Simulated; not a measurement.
A trial cell of Te3As2 went into the relaxation workflow.

The cell of Te3As2 is invented: random cell by space group and Wyckoff sites (P6/mmm, No. 191). Lengths were set from tabulated atomic sizes, so they are only a guess.

```
Te As
1.0
     6.61760    0.00000    0.00000
    -3.30880    5.73101    0.00000
     0.00000    0.00000    4.49430
Te As
3 2
Direct
  0.50000 0.00000 0.00000
  0.00000 0.50000 0.00000
  0.50000 0.50000 0.00000
  0.33333 0.66667 0.00000
  0.66667 0.33333 0.00000
```

The calculation used an electronic-structure code, DFT PBE, scalar-relativistic, plane waves, PAW.

Input of the final relaxation:

```yaml
crystal:
  lattice:
    - [9.9985851576, 0.0, 0.0]
    - [-4.9992925788, 8.6590287484, 0.0]
    - [0.0, 0.0, 2.8648813745]
  atoms:
    - { symbol: Te, position: [0.5, 0.0, 0.0] }
    - { symbol: Te, position: [0.0, 0.5, 0.0] }
    - { symbol: Te, position: [0.5, 0.5, 0.0] }
    - { symbol: As, position: [0.3333333333, 0.6666666667, 0.0] }
    - { symbol: As, position: [0.6666666667, 0.3333333333, 0.0] }
basis:
  ecutwfc: 420
kpoints:
  mp_grid: { grid: [6, 6, 14] }
hamiltonian:
  xc: pbe
scf:
  occupations: { method: gaussian, width: 0.1 }
output:
  forces: true
  stress: true
  eigenvalues: true
relax:
  adjacent_minimum: "off"
  f_tol: 0.01
  max_steps: 80
  cell: { stress_tol: 0.05 }
```

```bash
dft run input.yaml --threads 1 --pin off --max-ram 2560MiB --backend cpu --events-out ev --progress --plain --runs-dir out
```

Last lines of the log:

```
  P = ⅓ Tr σ = -0.0170 GPa (-0.170 kbar)
--- Band table (eV; the first three rows and the last of 56) ---
  k-point 0: bands = ["-33.7509", "-33.7508", "-33.7508", "-33.6722", "-33.6722", "-33.6720", "-33.5071", "-33.5071", "-33.5066", "-33.4792", "-33.4792", "-33.4792", "-33.4632", "-33.4632", "-33.4630", "-32.5482", "-32.5469", "-32.5442", "-32.5442", "-32.5417", "-32.5417", "-32.5262", "-32.5262", "-
  k-point 1: bands = ["-33.7451", "-33.7450", "-33.7450", "-33.6742", "-33.6742", "-33.6740", "-33.5069", "-33.5069", "-33.5064", "-33.4812", "-33.4812", "-33.4812", "-33.4618", "-33.4618", "-33.4616", "-32.5463", "-32.5450", "-32.5442", "-32.5442", "-32.5417", "-32.5417", "-32.5267", "-32.5267", "-
  k-point 2: bands = ["-33.7292", "-33.7291", "-33.7291", "-33.6798", "-33.6798", "-33.6797", "-33.5064", "-33.5064", "-33.5059", "-33.4868", "-33.4868", "-33.4868", "-33.4575", "-33.4575", "-33.4573", "-32.5440", "-32.5440", "-32.5415", "-32.5415", "-32.5410", "-32.5396", "-32.5283", "-32.5283", "-
  k-point 55: bands = ["-33.7127", "-33.7126", "-33.7126", "-33.6462", "-33.6462", "-33.6462", "-33.5194", "-33.5194", "-33.5194", "-33.5035", "-33.5032", "-33.5032", "-33.4211", "-33.4210", "-33.4210", "-32.5429", "-32.5419", "-32.5419", "-32.5409", "-32.5373", "-32.5372", "-32.5372", "-32.5370", "
End of that report.
Error: SIGTERM received: cancelled by the caller after 2 completed SCF iterations
```

Q: What happened?

A: The run was cut off at its time limit. It had made 4 ionic steps, with the energy down by 0.031 eV/atom and the largest force component at 0.000 eV/Å. The volume went from 49.6 to 48.3 Å³/atom. No property of the compound can be read from it.

It took 7.2 min on 1 thread of Intel(R) Xeon(R) Processor @ 2.50GHz (Skylake/Cascade Lake), with other jobs on the host, peak memory 0.78 GiB.
